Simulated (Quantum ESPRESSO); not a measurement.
```cif
data_Rb8Te4
_chemical_formula_sum 'Rb8 Te4'
_space_group_name_H-M_alt 'Fm-3m'
_space_group_IT_number 225
_space_group_name_Hall '-F 4 2 3'
_cell_length_a 8.42966
_cell_length_b 8.42966
_cell_length_c 8.42966
_cell_angle_alpha 90.000
_cell_angle_beta 90.000
_cell_angle_gamma 90.000
loop_
_atom_site_label
_atom_site_type_symbol
_atom_site_symmetry_multiplicity
_atom_site_Wyckoff_symbol
_atom_site_fract_x
_atom_site_fract_y
_atom_site_fract_z
_atom_site_occupancy
Rb1 Rb 8 c 0.25000 0.25000 0.25000 1
Te1 Te 4 a 0.00000 0.00000 0.00000 1
```
(The calculation used a cell of 3 atoms; values per cell refer to that cell.)

Cell and atoms were relaxed with PBEsol from Materials Project entry mp-441, within its symmetry.

**Question.** What does norm-conserving PBE (stringent potentials; Quantum ESPRESSO, 107 Ry, scalar-relativistic) give for the electronic structure near the Fermi level?

**Answer.** The PBE gap is indirect, 1.99 eV, from X to Γ; the smallest direct gap is 2.23 eV. Another valence extremum on the path lies within 0.02 eV, too close to call. Spin-orbit coupling is left out, which matters for elements this heavy: edges can move by tenths of an eV.

The structure is a Materials Project entry; no match was found in the copy of COD used, and its stability was not checked.
